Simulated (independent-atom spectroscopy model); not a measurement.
Line intensities are computed for a thin foil, without absorption or detector efficiency. Only a fixed set of main lines is modelled (Kα, Kβ; from Sc Lℓ, Lη, Lα, Lβ1-4,6,15, Lγ1-3; from Gd Mα and Mβ, which are rough), and Siegbahn partners within 80 eV are merged at their weighted mean. Lines under 0.5 % are left out. Conditions: 100 keV beam, spectrum up to 20 keV.

Q: Every element of the compound shows at least one peak. Which elements are present, and in what ratio?

| energy (keV) | relative intensity |
| --- | --- |
| 1.792 | 3.9 |
| 1.876 | 1.4 |
| 2.042 | 100.0 |
| 2.124 | 41.2 |
| 2.171 | 0.63 |
| 2.196 | 6.5 |
| 2.219 | 1.2 |
| 2.304 | 0.51 |
| 2.422 | 92.3 |
| 2.503 | 0.95 |
| 2.525 | 46.9 |
| 9.419 | 2.5 |
| 10.731 | 4.8 |
| 10.839 | 41.8 |
| 12.480 | 0.62 |
| 12.691 | 2.0 |
| 12.976 | 9.0 |
| 13.024 | 15.5 |
| 13.211 | 2.2 |
| 15.248 | 3.2 |
| 15.582 | 0.52 |
| 15.691 | 14.0 |
| 15.709 | 0.61 |
| 15.775 | 26.7 |
| 17.662 | 6.7 |
| 17.969 | 0.95 |

In this model the signal per atom, relative to the largest, is 0.650 for the peak at 2.042, 1.00 for the peak at 2.422.

A: Zr₅Bi₃. Assignments: 1.792 Zr Lℓ, 1.876 Zr Lη, 2.042 Zr Lα1,2, 2.124 Zr Lβ1, 2.171 Zr Lβ6, 2.196 Zr Lβ3,4, 2.219 Zr Lβ2,15, 2.304 Zr Lγ1, 2.422 Bi Mα1,2, 2.503 Zr Lγ2,3, 2.525 Bi Mβ, 9.419 Bi Lℓ, 10.731 Bi Lα2, 10.839 Bi Lα1, 12.480 Bi Lβ6, 12.691 Bi Lβ4, 12.976 Bi Lβ2,15, 13.024 Bi Lβ1, 13.211 Bi Lβ3, 15.248 Bi Lγ1, 15.582 Bi Lγ2, 15.691 Zr Kα2, 15.709 Bi Lγ3, 15.775 Zr Kα1, 17.662 Zr Kβ1,3, 17.969 Zr Kβ2. Intensity over signal per atom gives Zr 100.0/0.650 ≈ 150, Bi 92.3/1.00 ≈ 92, in the ratio 5 : 3.
